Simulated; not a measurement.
One crystal and one scan (energy against volume) at two levels, PBE (plane waves to 420 eV, PAW, scalar-relativistic) and PBEsol (plane waves to 420 eV, PAW, scalar-relativistic), each from its own relaxed cell and on its own mesh. The cell shown is that of PBE.

hypothetical GaN (CsCl type)

```yaml
crystal:
  lattice:
    - [2.74249, 0.00000, 0.00000]
    - [0.00000, 2.74249, 0.00000]
    - [0.00000, 0.00000, 2.74249]
  atoms:
    - { symbol: Ga, position: [0.00000, 0.00000, 0.00000] }
    - { symbol: N, position: [0.50000, 0.50000, 0.50000] }
```

The volume is varied about the relaxed value V₀ at fixed cell shape. Symmetry pins the atoms to their sites.

The energy includes the smearing's −TS. GaN was placed on the CsCl prototype; in this space group it isn't among the measured cells at hand, so it is a hypothetical phase, unless it forms under other conditions; the measured ambient cells at hand have space group No. 186 or 216. GaN was relaxed with its symmetry unable to fall. Percentages come from the unrounded values. Both scans cover V/V₀ from 0.840 to 1.160.

Results of PBE:

- Lattice constant a (Å) = 2.742
- Pressure at the smallest volume (GPa) = 38.3
- Energy cost of the largest compression (meV/atom) = 168
- Energy cost of the largest expansion (meV/atom) = 92
- Bulk modulus B₀ (third-order Birch-Murnaghan fit) (GPa) = 147.2
- Pressure for 5 % compression (fit) (GPa) = 8.5

Question: Estimate the PBEsol values.

Answer: 
```csv
quantity,PBEsol,PBE − PBEsol
Lattice constant a (Å),2.703,+0.039 (+1.5 %)
Pressure at the smallest volume (GPa),43.8,-5.5 (-13 %)
Energy cost of the largest compression (meV/atom),183,-15 (-8 %)
Energy cost of the largest expansion (meV/atom),102,-10 (-9 %)
Bulk modulus B₀ (third-order Birch-Murnaghan fit) (GPa),168.8,-21.6 (-13 %)
Pressure for 5 % compression (fit) (GPa),9.7,-1.2 (-13 %)
```

PBE gives the higher value for: lattice constant a. PBE gives the lower value for: pressure at the smallest volume; energy cost of the largest compression; energy cost of the largest expansion; bulk modulus B₀; pressure for 5 % compression. Neither level is exact: the differences show how much the result hangs on the functional.

(A scan under strain: stresses follow from slopes of the energy per volume, elastic moduli from its curvatures.)
